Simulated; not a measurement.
Li2S (anti-fluorite), relaxed with HSE06 (plane waves, PAW): a = b = c = 5.673 Å, α = β = γ = 90.00°.

```
Item                  Value
--------------------  -----
gap (eV)               4.33
B₀ by P(V) fit (GPa)   43.0
```

Task: The same phase is relaxed and computed with LDA in the same code. What are the cell and these values now?

Result: a = b = c = 5.567 Å, α = β = γ = 90.00°.

gap (eV): 3.12
B₀ by P(V) fit (GPa): 46.1

All cells were relaxed under the symmetry of their starts (and spin orders); stability against distortions was not tested throughout.

Potentials: the later of the program's two PAW sets.

The program is a plane-wave DFT code.
